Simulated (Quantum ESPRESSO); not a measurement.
```xyz
14
Lattice="0.0000 4.4921 4.6282 4.4921 0.0000 4.6282 4.4921 4.4921 0.0000" Properties=species:S:1:pos:R:3 pbc="T T T"
Na     5.6151     3.3690     3.4711
Na     3.3690     3.3690     5.7852
Na     3.3690     5.6151     3.4711
Na     5.6151     5.6151     5.7852
W      2.2460     2.2460     2.3141
W      0.0000     0.0000     0.0000
O      3.2755     5.7087     5.8924
O      5.5215     5.5215     8.2065
O      5.7087     3.2755     5.8924
O      7.9547     7.9547     8.2065
O      3.2755     3.2755     3.3640
O      5.5215     7.9547     5.6781
O      5.7087     5.7087     3.3640
O      7.9547     5.5215     5.6781
```
The cell was made here from a computed Materials Project entry: strained by +2 % along the cube axis and by -1 % across it, atoms relaxed (PBE without dispersion, pw.x of a modified build of Quantum ESPRESSO, symmetry kept). The parent is Na2WO4 in Fd-3m; whether this form has been observed was not checked. Stability against distortions was not tested. The run has no spin polarisation.

A lattice sum over point charges, one formal value an element (Na +1, W +6, O -2), with no Sternheimer factor, costs far less than a self-consistent run. Taken along the main axis of each site's self-consistent tensor, it gives:

```
site                              V along that axis, point charges (a.u.)
--------------------------------  ---------------------------------------
Na (atoms 1, 2, 3, 4)                                              -0.009
W (atoms 5, 6)                                                     -0.004
O (atoms 7, 8, 9, 10, 11, 12, …)                                    0.274
```

**Question.** How do the values of the PAW reconstruction of the field gradient on a scalar-relativistic PBE ground state (Quantum ESPRESSO, JTH datasets) compare?

**Answer.** 
| site | Vzz, PAW (a.u.) | PAW over point charges |
|---|---|---|
| Na | 0.107 | -11 |
| W | -0.327 | 84 |
| O | 0.211 | 0.8 |
Along that axis the sign differs on Na.  Cores are frozen. Against all-electron runs on small test molecules, this scheme's |Vzz| missed by −2 to +6 % on O. Na, W had no test against all-electron runs. Spin–orbit coupling is left out, a limit on W.
